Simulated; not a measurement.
LaMgGa, vacancy hop by nudged elastic band

The command:

```bash
dft run input.yaml --threads 4 --pin off --max-ram 8192MiB --backend cpu --events-out ev --progress --plain --runs-dir out
```

input.yaml:

```yaml
crystal:
  lattice:
    - [7.60839639, 1.38e-06, 0.0]
    - [-3.804197, 6.58906524, 0.0]
    - [0.0, 0.0, 9.199732]
  atoms:
    - { symbol: Ga, position: [0.66774979, 0.32757325, 0.25162568] }
    - { symbol: Ga, position: [0.0010398, -0.00064062, 0.00134133] }
    - { symbol: Mg, position: [0.2436516, -0.00092977, 0.2521203] }
    - { symbol: Mg, position: [0.75986033, 0.75501556, 0.25087833] }
    - { symbol: Mg, position: [-0.00307421, 0.23379679, 0.25241553] }
    - { symbol: La, position: [0.58628964, 0.0035574, -0.00164321] }
    - { symbol: La, position: [0.41621142, 0.42207572, -0.0021892] }
    - { symbol: La, position: [-0.00286364, 0.57801708, -0.00253715] }
    - { symbol: Ga, position: [0.33154739, 0.66173793, 0.74566187] }
    - { symbol: Ga, position: [0.67168941, 0.33583727, 0.7505458] }
    - { symbol: Ga, position: [0.00504211, 0.00207614, 0.4994626] }
    - { symbol: Mg, position: [0.24134865, 0.00053865, 0.75009431] }
    - { symbol: Mg, position: [0.7565033, 0.75225338, 0.74898035] }
    - { symbol: Mg, position: [-0.00057384, 0.24404157, 0.75033658] }
    - { symbol: La, position: [0.57897603, 0.00295625, 0.50106604] }
    - { symbol: La, position: [0.417342, 0.41668523, 0.49815675] }
    - { symbol: La, position: [0.00143634, 0.57778373, 0.50050472] }
kpoints:
  mp_grid: { grid: [2, 2, 2] }
magnetization:
  spin_polarized: false
scf:
  occupations: { method: fermi_dirac, width: 0.05 }
hamiltonian:
  pseudopotentials: { kind: paw }
  xc: pbe
basis:
  ecutwfc: 420
neb:
  images: 5
  relax_end_points: true
  climbing: true
  f_tol: 0.1
  max_iterations: 40
  order_check: false
  final_atoms:
    - { symbol: Ga, position: [0.33352, -0.33175619, 0.25074478] }
    - { symbol: Ga, position: [0.0010398, -0.00064062, 0.00134133] }
    - { symbol: Mg, position: [0.2436516, -0.00092977, 0.2521203] }
    - { symbol: Mg, position: [0.75986033, 0.75501556, 0.25087833] }
    - { symbol: Mg, position: [-0.00307421, 0.23379679, 0.25241553] }
    - { symbol: La, position: [0.58628964, 0.0035574, -0.00164321] }
    - { symbol: La, position: [0.41621142, 0.42207572, -0.0021892] }
    - { symbol: La, position: [-0.00286364, 0.57801708, -0.00253715] }
    - { symbol: Ga, position: [0.33154739, 0.66173793, 0.74566187] }
    - { symbol: Ga, position: [0.67168941, 0.33583727, 0.7505458] }
    - { symbol: Ga, position: [0.00504211, 0.00207614, 0.4994626] }
    - { symbol: Mg, position: [0.24134865, 0.00053865, 0.75009431] }
    - { symbol: Mg, position: [0.7565033, 0.75225338, 0.74898035] }
    - { symbol: Mg, position: [-0.00057384, 0.24404157, 0.75033658] }
    - { symbol: La, position: [0.57897603, 0.00295625, 0.50106604] }
    - { symbol: La, position: [0.417342, 0.41668523, 0.49815675] }
    - { symbol: La, position: [0.00143634, 0.57778373, 0.50050472] }
```

Origin of the cell: a database entry, scaled a little.

The cell is 1×1×2 cells of LaMgGa with one Ga taken out; atom 1 (Ga) hops into the empty site, 4.34 Å away before the end points are relaxed. All atoms were shaken by about 0.02 Å first.

Output (shortened):

```
SCF iter   1: F=—  HF=-67964.874812 eV  Δρ=2.82e-3  dr2=1.64e-1
SCF iter   2: F=—  HF=-67964.863920 eV  Δρ=1.91e-3  dr2=7.95e-2
SCF iter   3: F=—  HF=-67964.851763 eV  Δρ=4.60e-4  dr2=3.62e-3
[… 4 lines left out …]
SCF iter   8: F=—  HF=-67964.850895 eV  Δρ=1.08e-5  dr2=1.01e-6
SCF iter   9: F=—  HF=-67964.850895 eV  Δρ=3.83e-6  dr2=1.17e-7
SCF iter  10: F=-67964.850895 eV  HF=-67964.850895 eV  Δρ=1.28e-6  dr2=1.05e-8
NEB iter   1: max|band force component| = 6.082e0 eV/Å  barrier→ = 5.7343 eV  barrier← = 5.7343 eV  Δτ_max = 0.2000 Å  (74 SCF iters)
NEB iter   2: max|band force component| = 2.920e0 eV/Å  barrier→ = 3.6795 eV  barrier← = 3.6794 eV  Δτ_max = 0.1936 Å  (53 SCF iters)
NEB iter   3: max|band force component| = 1.155e0 eV/Å  barrier→ = 2.7167 eV  barrier← = 2.7166 eV  Δτ_max = 0.1232 Å  (47 SCF iters)
NEB iter   4: max|band force component| = 3.261e-1 eV/Å  barrier→ = 2.5166 eV  barrier← = 2.5166 eV  CI = image 3  Δτ_max = 0.0548 Å  (41 SCF iters)
NEB iter   5: max|band force component| = 6.673e-2 eV/Å  barrier→ = 2.5009 eV  barrier← = 2.5008 eV  CI = image 3  Δτ_max = 0.0122 Å  (34 SCF iters)
NEB iter   6: max|band force component| = 5.409e-2 eV/Å  barrier→ = 2.4982 eV  barrier← = 2.4982 eV  CI = image 3  Δτ_max = 0.0000 Å  (7 SCF iters)
--- NEB band (7 images, 6 band iterations, 256 SCF iterations, 39 more in tests of the images' electronic states and relaxations of end points) ---
  forward barrier  = 2.498232 eV
  backward barrier = 2.498178 eV
  lagrangian_above_aufbau_ev (what the smearing adds, to first order; not taken off the barriers): saddle image -0.090388 eV, end points -0.041464 and -0.041794 eV
  climbing image's point = of an order that was not read
  energies are F+E_penalty+E_count in eV, relative to image 0
  image     s (Å)  Δ vs image 0  max|band force component| (eV/Å)
      0    0.0000      0.000000                                 —
      1    0.8077      0.614238                          1.316e-2
      2    1.6153      1.872067                          5.409e-2
  *   3    2.4255      2.498232                          1.320e-2
      4    3.2354      1.872367                          5.344e-2
      5    4.0429      0.614588                          1.319e-2
      6    4.8506      0.000054                                 —
```

The converged band:

```
image  path over all atoms (Å)  ΔF (eV)  Ga x      y  z (Å)
    0                     0.00    0.000  3.81   2.19   2.30
    1                     0.81    0.614  3.98   1.52   2.30
    2                     1.62    1.872  4.13   0.78   2.30
    3                     2.43    2.498  4.20  -0.01   2.30
    4                     3.24    1.872  4.13  -0.79   2.30
    5                     4.04    0.615  3.98  -1.54   2.30
    6                     4.85    0.000  3.81  -2.20   2.30
```

Highest image (3), forces in eV/Å:

```xyz
17
Lattice="7.608 0.000 0.000 -3.804 6.589 0.000 0.000 0.000 9.200" Properties=species:S:1:pos:R:3:forces:R:3 pbc="T T T" image=3
Ga    4.199   -0.007    2.298    0.005    0.000    0.000
Ga   -0.004   -0.007   -0.049   -0.010   -0.001   -0.004
Mg    1.618   -0.007    2.298   -0.009    0.000    0.000
Mg    2.818    5.082    2.298   -0.002    0.006    0.000
Mg   -0.986    1.493    2.298   -0.002   -0.006    0.000
La    4.512   -0.005   -0.509    0.003   -0.008    0.013
La    1.568    2.735    0.034   -0.001   -0.008    0.001
La   -2.239    3.839    0.034    0.008    0.013    0.001
Ga   -0.042    4.204    6.899    0.003    0.003   -0.001
Ga    3.762    2.371    6.896    0.003   -0.003    0.001
Ga   -0.004   -0.007    4.645   -0.010    0.001    0.004
Mg    1.742   -0.007    6.898   -0.012    0.000    0.000
Mg    2.973    4.947    6.897    0.007   -0.005    0.003
Mg   -0.831    1.629    6.898    0.007    0.005   -0.003
La    4.512   -0.008    5.105    0.003    0.008   -0.012
La    1.565    2.737    4.562    0.008   -0.013   -0.001
La   -2.236    3.840    4.562   -0.001    0.009   -0.001
```

Barrier of this path: 2.50 eV forwards, 2.50 eV backwards, after 6 band iterations.

Caveats: no moments, though an odd count or open d shells may carry them; no spin-orbit coupling, though heavy elements are present; the k mesh is coarse if the cell is a metal; a small cell with a neutral vacancy and no spin, whose shape can make like sites unlike; the cell is held at a rescaled volume, and strain moves barriers; the hop was drawn among near neighbours and need not be the easiest path; few images and a loose tolerance, and neither the top nor the ends were tested for their order.

The run took 5.3 min on 4 threads of Arm Neoverse V2, with other jobs on the host, peak memory 3 GiB, from the program's own first density.
